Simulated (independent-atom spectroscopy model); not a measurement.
Simulated ion backscattering from a thin film (Rutherford cross sections with L'Ecuyer screening, mean atomic weights, no energy loss or resonances); ideal resolution, and atoms about as light as the ion give no peak. Conditions: 1 MeV ⁴He ions, scattering angle 170°.

Problem. Which composition gives this spectrum?

| energy (keV) | relative intensity |
| --- | --- |
| 553 | 6.3 |
| 717 | 6.9 |
| 922 | 100.0 |

In this model the signal per atom, relative to the largest, is 0.0274 for the peak at 553, 0.0807 for the peak at 717, 1.00 for the peak at 922.

A. Ti₂Al₇Pt₄
B. Ti₁₂Al₁₈Pt₇
C. Ti₁₂Al₁₈Pt₅
D. Ti₆Al₁₆Pt₇

Solution. D. Assignments: 553 Al, 717 Ti, 922 Pt. Intensity over signal per atom gives Al 6.3/0.0274 ≈ 230, Ti 6.9/0.0807 ≈ 86, Pt 100.0/1.00 ≈ 100, in the ratio 16 : 6 : 7.
